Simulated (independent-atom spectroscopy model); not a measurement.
Calculated for a thin film: kinematic factor at the mean atomic weight, Rutherford cross section in the laboratory frame with L'Ecuyer screening, area = atoms × cross section. Energy loss, isotope splitting and nuclear resonances are left out, resolution is ideal, and atoms about as light as the ion give no peak. Conditions: 1 MeV ⁴He ions, scattering angle 150°.

Question: Which composition gives this spectrum?

| energy (keV) | relative intensity |
| --- | --- |
| 233 | 1.9 |
| 385 | 16.7 |
| 717 | 31.6 |
| 910 | 100.0 |

In this model the signal per atom, relative to the largest, is 0.00469 for the peak at 233, 0.0139 for the peak at 385, 0.105 for the peak at 717, 1.00 for the peak at 910.

A. TbSc₃B₄O₁₂
B. Tb₂Sc₃B₆O₂₄
C. Tb₂Sc₃B₅O₂₄
D. Tb₂Sc₃B₄O₁₁

Answer: A. Assignments: 233 B, 385 O, 717 Sc, 910 Tb. Intensity over signal per atom gives B 1.9/0.00469 ≈ 400, O 16.7/0.0139 ≈ 1200, Sc 31.6/0.105 ≈ 300, Tb 100.0/1.00 ≈ 100, in the ratio 4 : 12 : 3 : 1.
